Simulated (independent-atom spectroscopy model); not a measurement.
k-ratios are calculated against notional pure-element standards by Monte Carlo with 8000 tracks; absorption is included, secondary fluorescence is not, and H to Be give no line.

Question: At 15 keV and take-off angle 40° a compound of density 4.017 g/cm³ gives the k-ratios Rb Lα 0.131, Mn Kα 0.150, Br Lα 0.579. It holds only these elements. What is its simplest formula?

Answer: The composition follows by iterating the matrix correction: RbMnBr₃, with mass fractions Rb 22.5 %, Mn 14.5 %, Br 63.1 %. The matrix corrections, mass fraction over k-ratio, are Rb 1.72, Mn 0.96, Br 1.09; the escaping fractions of the generated X-rays are Rb 0.47, Mn 0.96, Br 0.70.

Run: 0.78 s of CPU time on 1 thread of Intel(R) Xeon(R) Processor @ 2.60GHz (shared host), peak memory 0.87 GiB. The time includes the standards where they had not yet been cached.
